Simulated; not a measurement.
**InCo3N4: balancing the decomposition**

Computed with an electronic-structure code, DFT PBE, scalar-relativistic, plane waves, PAW. All cells share a 420 eV cutoff and Γ-centred k meshes spaced about 0.3 Å⁻¹ or finer (0.25 for metals, 2π included). Spin is collinear.

The zero of energy is the elements' standard structures at the same level (N₂ as a molecule); no fitted shifts are applied.

These are static total energies at zero pressure. The magnetic state reached may not be the lowest.

A trial structure of InCo3N4 (reached from: random cell; relaxed: space group P4/mmm (No. 123), a = 5.100 Å, c = 4.680 Å) has a formation energy of 0.383 eV/atom. It holds N–N pairs (shortest 1.16 Å). At its composition the lowest mixture among the elements and 7 reference phases computed alike (others may be missing) consists of these:

| phase | source | ΔE_f (eV/atom) |
| --- | --- | --- |
| N2 (gas) | element | 0.000 |
| InCo3N (Pm-3m) | Materials Project | -0.023 |

Problem. Write the balanced decomposition and find its energy per atom, per formula unit and per mole of formula units.

Solution. Balancing In, Co and N gives 2 InCo3N4 → 3 N2 + 2 InCo3N. The left side holds 16 atoms, and the products take 6/16 (N2) and 10/16 (InCo3N) of them. The mixture therefore lies at 6/16 × (0.000) + 10/16 × (-0.023) = -0.014 eV/atom. The reaction energy is -0.014 − (0.383) = -0.397 eV/atom. Times 8 atoms that is -3.176 eV per InCo3N4, and times 96.485 it is -306 kJ per mole of InCo3N4. Decomposition is downhill, so the trial structure is unstable against this mixture. Entropy of the gas would favour the products further at finite temperature.
